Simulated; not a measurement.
Input file for the program:

Input:
```yaml
crystal:
  lattice:
    - [0.0, 3.318333, 3.318333]
    - [3.318333, 0.0, 3.318333]
    - [3.318333, 3.318333, 0.0]
  atoms:
    - { symbol: Te, position: [0.75, 0.75, 0.75] }
    - { symbol: Cd, position: [0.0, 0.0, 0.0] }
kpoints:
  mp_grid: { grid: [6, 6, 6] }
hamiltonian:
  xc: r2scan
  pseudopotentials: { kind: paw }
scf:
  occupations: { method: gaussian, width: 0.05 }
relax:
  f_tol: 0.02
  max_steps: 150
  cell: {}
output: { eigenvalues: true }
```

Output (shortened):

```
Pseudopotential: Te, paw, valence charge 16
Pseudopotential: Cd, paw, valence charge 20
Functional definition: r2SCAN
Crystal: 2 atoms, lattice volume = 73.079 Å³
Basis set: ecut = 500 eV, 1837 PW (Γ), exchange–correlation on 144×144×144 points (64 copies of the dense FFT grid, shifted against one another)
Bands: 22, of which v1, the nominal top of the filled ones, is band 18 counted from 1 (17 counted from 0)
Symmetry: 24 space group operations
Space group: F-43m (ITA 216), of the structure as read, at distance tolerance 4.2e-5 Å
k-points: 16 of 216 (time reversal used)
SCF iter   1: F=—  HF=-15264.119559 eV  |F-HF|=—  |Δ(HF+E_count)|=         —  Δρ=4.33e-3  dr2=8.23e-3  dr2_τ=1.07e-2  ethr=1.77e-3  ⟨swp⟩=6.1  Hψ=1668  notcnv=0
preconditioner: auto → none
SCF iter   2: F=—  HF=-15264.124715 eV  |F-HF|=—  |Δ(HF+E_count)|=   5.16e-3  Δρ=2.18e-3  dr2=1.48e-3  dr2_τ=3.33e-4  ethr=2.28e-5  ⟨swp⟩=2.6  Hψ=783  notcnv=0
SCF iter   3: F=—  HF=-15264.125438 eV  |F-HF|=—  |Δ(HF+E_count)|=   7.22e-4  Δρ=9.32e-4  dr2=3.50e-4  dr2_τ=3.38e-5  ethr=4.11e-6  ⟨swp⟩=2.0  Hψ=480  notcnv=0
SCF iter   4: F=—  HF=-15264.125562 eV  |F-HF|=—  |Δ(HF+E_count)|=   1.24e-4  Δρ=7.62e-5  dr2=2.66e-6  dr2_τ=2.92e-7  ethr=9.73e-7  ⟨swp⟩=2.0  Hψ=640  notcnv=0
SCF iter   5: F=—  HF=-15264.125553 eV  |F-HF|=—  |Δ(HF+E_count)|=   8.82e-6  Δρ=2.50e-5  dr2=2.09e-7  dr2_τ=1.98e-8  ethr=7.40e-9  ⟨swp⟩=2.4  Hψ=630  notcnv=0
SCF iter   6: F=-15264.125553 eV  HF=-15264.125553 eV  |F-HF|=3.06e-9  |Δ(HF+E_count)|=   1.49e-7  Δρ=6.17e-6  dr2=9.94e-9  dr2_τ=1.08e-9  ethr=2.78e-10  ⟨swp⟩=6.8  Hψ=1524  notcnv=0
SCF 1 converged in 6 iterations: F = -15264.125553 eV  dr2 = 9.94e-9
relax step   1: F+E_penalty+E_count = -15264.12555326 eV  Δ(F+E_penalty+E_count) = +0.000e0 eV  max|allowed force component| = 1.029e-16 eV/Å  Δτ_max = 0.0000 Å  P = -1.321 GPa  Ω = 73.079 Å³  (6 SCF iters, dr2 threshold 1.00e-7 eV, accepted)
Crystal: 2 atoms, lattice volume = 69.623 Å³
Basis set: ecut = 500 eV, 1807 PW (Γ), exchange–correlation on 144×144×144 points (64 copies of the dense FFT grid, shifted against one another)
iter 1 solved again at ethr=8.97e-6 eV; its pass at ethr=3.10e-3 eV (dr2=3.23e-3 eV) is discarded
SCF iter   1: F=—  HF=-15264.052378 eV  |F-HF|=—  |Δ(HF+E_count)|=         —  Δρ=2.03e-3  dr2=3.42e-3  dr2_τ=6.14e-2  ethr=8.97e-6  ⟨swp⟩=1.9  Hψ=2076  notcnv=0
preconditioner: auto → none
SCF iter   2: F=—  HF=-15264.135807 eV  |F-HF|=—  |Δ(HF+E_count)|=   8.34e-2  Δρ=9.91e-4  dr2=1.14e-3  dr2_τ=5.74e-5  ethr=8.97e-6  ⟨swp⟩=3.0  Hψ=784  notcnv=0
SCF iter   3: F=—  HF=-15264.135610 eV  |F-HF|=—  |Δ(HF+E_count)|=   1.97e-4  Δρ=5.23e-4  dr2=2.37e-4  dr2_τ=4.48e-6  ethr=3.16e-6  ⟨swp⟩=2.0  Hψ=432  notcnv=0
SCF iter   4: F=—  HF=-15264.135656 eV  |F-HF|=—  |Δ(HF+E_count)|=   4.59e-5  Δρ=1.36e-4  dr2=8.01e-6  dr2_τ=5.47e-7  ethr=6.60e-7  ⟨swp⟩=2.0  Hψ=496  notcnv=0
SCF iter   5: F=—  HF=-15264.135640 eV  |F-HF|=—  |Δ(HF+E_count)|=   1.59e-5  Δρ=4.89e-5  dr2=3.72e-6  dr2_τ=1.14e-7  ethr=2.22e-8  ⟨swp⟩=2.0  Hψ=624  notcnv=0
SCF iter   6: F=—  HF=-15264.135639 eV  |F-HF|=—  |Δ(HF+E_count)|=   9.35e-7  Δρ=2.77e-5  dr2=7.41e-7  dr2_τ=2.36e-9  ethr=1.03e-8  ⟨swp⟩=2.0  Hψ=472  notcnv=0
SCF iter   7: F=-15264.135639 eV  HF=-15264.135639 eV  |F-HF|=2.80e-8  |Δ(HF+E_count)|=   1.71e-7  Δρ=1.01e-5  dr2=8.49e-8  dr2_τ=6.61e-10  ethr=5.56e-10  ⟨swp⟩=5.8  Hψ=1467  notcnv=0
SCF 2 converged in 7 iterations: F = -15264.135639 eV  dr2 = 8.49e-8
relax step   2: F+E_penalty+E_count = -15264.13563897 eV  Δ(F+E_penalty+E_count) = -1.009e-2 eV  max|allowed force component| = 3.614e-17 eV/Å  Δτ_max = 0.0000 Å  P = +0.542 GPa  Ω = 69.623 Å³  energy of the carried Pulay correction = +7.699e-4 eV  (7 SCF …
Crystal: 2 atoms, lattice volume = 70.595 Å³
iter 1 solved again at ethr=8.72e-7 eV; its pass at ethr=3.10e-3 eV (dr2=3.14e-4 eV) is discarded
SCF iter   1: F=—  HF=-15264.130483 eV  |F-HF|=—  |Δ(HF+E_count)|=         —  Δρ=6.41e-4  dr2=3.15e-4  dr2_τ=5.19e-3  ethr=8.72e-7  ⟨swp⟩=2.0  Hψ=1993  notcnv=0
preconditioner: auto → none
SCF iter   2: F=—  HF=-15264.136973 eV  |F-HF|=—  |Δ(HF+E_count)|=   6.49e-3  Δρ=3.33e-4  dr2=1.14e-4  dr2_τ=4.52e-6  ethr=8.72e-7  ⟨swp⟩=2.9  Hψ=721  notcnv=0
SCF iter   3: F=—  HF=-15264.136936 eV  |F-HF|=—  |Δ(HF+E_count)|=   3.62e-5  Δρ=1.65e-4  dr2=2.42e-5  dr2_τ=2.89e-7  ethr=3.15e-7  ⟨swp⟩=2.3  Hψ=424  notcnv=0
SCF iter   4: F=—  HF=-15264.136938 eV  |F-HF|=—  |Δ(HF+E_count)|=   1.25e-6  Δρ=2.85e-5  dr2=2.70e-7  dr2_τ=3.51e-8  ethr=6.72e-8  ⟨swp⟩=2.0  Hψ=496  notcnv=0
SCF iter   5: F=—  HF=-15264.136938 eV  |F-HF|=—  |Δ(HF+E_count)|=   1.35e-7  Δρ=1.34e-5  dr2=2.47e-7  dr2_τ=2.34e-9  ethr=5.56e-10  ⟨swp⟩=6.0  Hψ=1529  notcnv=0
SCF iter   6: F=-15264.136938 eV  HF=-15264.136938 eV  |F-HF|=3.13e-8  |Δ(HF+E_count)|=   5.07e-8  Δρ=1.05e-5  dr2=6.14e-8  dr2_τ=3.84e-10  ethr=5.56e-10  ⟨swp⟩=3.0  Hψ=1237  notcnv=0
SCF 3 converged in 6 iterations: F = -15264.136938 eV  dr2 = 6.14e-8
relax step   3: F+E_penalty+E_count = -15264.13693779 eV  Δ(F+E_penalty+E_count) = -1.299e-3 eV  max|allowed force component| = 3.614e-17 eV/Å  Δτ_max = 0.0000 Å  P = -0.034 GPa  Ω = 70.595 Å³  energy of the carried Pulay correction = +5.498e-4 eV  (6 SCF …
Crystal: 2 atoms, lattice volume = 70.595 Å³
iter 1 solved again at ethr=7.99e-8 eV; its pass at ethr=3.10e-3 eV (dr2=2.88e-5 eV) is discarded
SCF iter   1: F=—  HF=-15264.136453 eV  |F-HF|=—  |Δ(HF+E_count)|=         —  Δρ=4.81e-5  dr2=2.62e-7  dr2_τ=2.53e-6  ethr=7.99e-8  ⟨swp⟩=4.0  Hψ=2629  notcnv=0
preconditioner: auto → none
SCF iter   2: F=—  HF=-15264.136449 eV  |F-HF|=—  |Δ(HF+E_count)|=   3.81e-6  Δρ=2.20e-5  dr2=4.36e-8  dr2_τ=4.11e-8  ethr=7.28e-10  ⟨swp⟩=2.0  Hψ=640  notcnv=0
SCF iter   3: F=—  HF=-15264.136449 eV  |F-HF|=—  |Δ(HF+E_count)|=   1.09e-7  Δρ=6.10e-6  dr2=8.41e-9  dr2_τ=3.51e-9  ethr=1.21e-10  ⟨swp⟩=2.0  Hψ=480  notcnv=0
SCF iter   4: F=—  HF=-15264.136449 eV  |F-HF|=—  |Δ(HF+E_count)|=   4.98e-9  Δρ=8.96e-7  dr2=2.71e-10  dr2_τ=9.58e-11  ethr=2.34e-11  ⟨swp⟩=2.0  Hψ=624  notcnv=0
SCF iter   5: F=—  HF=-15264.136449 eV  |F-HF|=—  |Δ(HF+E_count)|=  2.29e-10  Δρ=3.66e-7  dr2=4.39e-11  dr2_τ=1.53e-11  ethr=1.00e-12  ⟨swp⟩=2.0  Hψ=496  notcnv=0
SCF iter   6: F=-15264.136449 eV  HF=-15264.136449 eV  |F-HF|=9.09e-12  |Δ(HF+E_count)|=  6.73e-11  Δρ=4.97e-8  dr2=1.19e-12  dr2_τ=5.14e-13  ethr=1.00e-12  ⟨swp⟩=6.2  Hψ=1513  notcnv=0
SCF 4 converged in 6 iterations: F = -15264.136449 eV  dr2 = 1.19e-12
relax step   4: F+E_penalty+E_count = -15264.13644896 eV  Δ(F+E_penalty+E_count) = +4.888e-4 eV  max|allowed force component| = 3.094e-17 eV/Å  Δτ_max = 0.0000 Å  P = -0.041 GPa  Ω = 70.595 Å³  stress off target by 4.10e-2 GPa  SCF on the basis re-selected at …
basis re-selected at this cell: Δ(F+E_penalty+E_count) = +4.888e-4 eV, ΔP = -0.007 GPa vs the last step
the relaxation is at rest under the 24 symmetry operations that the run kept from its start: a minimum is not shown …
SCF converged after 6 iterations
Free energy (F): -15264.136449 eV
Harris-Foulkes:  -15264.136449 eV  (|F-HF|=9.09e-12)
Internal energy: -15264.136449 eV  (E = F + TS)
E sigma→0 (E₀):  -15264.136449 eV
Fermi energy:    7.282441 eV
--- Per-component energies (eV) ---
  E_band       = -842.184524
  E_kinetic    = 685.230739
  E_local      = -5501.269686  (includes V_loc(G=0)·N_el)
  E_nonlocal   = -275.662497
  E_hartree    = 2768.034332
  E_xc         = -283.195631
  E_vxc        = -357.241706  (∫ρ·V_xc dr)
  E_paw        = -8793.031814  (= ΣΔE_a)
  E_vpaw       = -953.530345  (= ΣTr[D̂ρ^β])
  E_aug_tail   = -0.000032  (compensation charges beyond the density's cutoff)
  E_vtau       = 24.220397  (kinetic-family band-sum trace: ∫τ·v_τ [+ j·A + Jᵃ·Aᵃ] dr)
  E_ewald      = -3863.961944
  E_core_change = -0.279915  (= ΣΔE_core)
  E_smearing   =  0.000000  (= −TS)
  E_closure    = 0.000000  (closes the sum)
  Σ components = -15264.136449   (vs F -15264.136449, Δ=0.00e0)
  [band-id]    e_kinetic+e_local+e_nonlocal+2·e_hartree+e_vxc+e_vpaw+e_augmentation_tail+e_vtau = -842.184466   (vs E_band -842.184524, Δ=5.86e-5)
--- Forces (eV/Å), atoms counted from 1 ---
  atom   1  Te     0.00000000     0.00000000     0.00000000
  atom   2  Cd     0.00000000     0.00000000     0.00000000
  max |Σ_I F_I| component: 4.45e-17 eV/Å
--- Stress (GPa, compression-positive) ---
       -0.041038       0.000000       0.000000
        0.000000      -0.041038       0.000000
        0.000000       0.000000      -0.041038
  P = ⅓ Tr σ = -0.0410 GPa (-0.410 kbar)
--- Band table (eV; the first three rows and the last of 16) ---
  k-point 0: bands = ["-98.1604", "-58.3127", "-58.3127", "-58.3127", "-29.9838", "-29.9838", "-29.9838", "-29.9738", "-29.9738", "-4.6064", "-1.7756", "-1.7756", "-1.7756", "-1.5242", "-1.5242", "6.7013", "6.7013", "6.7013", "7.8613", "11.7776", "11.7776", "11.7776"]
  k-point 1: bands = ["-98.1604", "-58.3127", "-58.3127", "-58.3127", "-29.9838", "-29.9837", "-29.9837", "-29.9738", "-29.9738", "-4.5121", "-1.7579", "-1.7579", "-1.6881", "-1.5250", "-1.5250", "5.0751", "6.4889", "6.4889", "8.8965", "11.8189", "12.1066", "12.1066"]
  k-point 2: bands = ["-98.1604", "-58.3127", "-58.3127", "-58.3127", "-29.9838", "-29.9836", "-29.9836", "-29.9737", "-29.9737", "-4.3255", "-1.7271", "-1.7271", "-1.5213", "-1.5213", "-1.4089", "3.2504", "6.1270", "6.1270", "9.0099", "12.3711", "12.3711", "13.2788"]
  k-point 15: bands = ["-98.1604", "-58.3128", "-58.3127", "-58.3127", "-29.9840", "-29.9835", "-29.9832", "-29.9738", "-29.9735", "-4.1243", "-1.6493", "-1.6478", "-1.5673", "-1.5117", "-0.9789", "2.6389", "4.5780", "4.6892", "10.7209", "10.8275", "13.8319", "14.0963"]
--- Relaxed structure (3 steps of the walk, 3 accepted, 1 SCFs on fresh bases) ---
  F+E_penalty+E_count = -15264.13644896 eV   max|allowed force component| = 3.094e-17 eV/Å   (the final SCF, on the basis selected at the relaxed cell)
  cell:  # Å, volume = 70.5945 Å³
    - [0.0, 3.280301118980924, 3.280301118980924]
    - [3.280301118980924, 0.0, 3.280301118980924]
    - [3.280301118980924, 3.280301118980924, 0.0]
  atoms:
    - { symbol: Te, position: [0.7500000000000002, 0.7500000000000002, 0.7500000000000002] }
    - { symbol: Cd, position: [0.0, 0.0, 0.0] }
```

Cost: around 16 core-seconds (rough) on shared cores.

The cell was relaxed with r²SCAN under the symmetry of its start. Scalar-relativistic: spin–orbit coupling is off unless named, which matters more the heavier the elements.

Potentials: the later of the program's two PAW sets.

The program is a plane-wave DFT code.
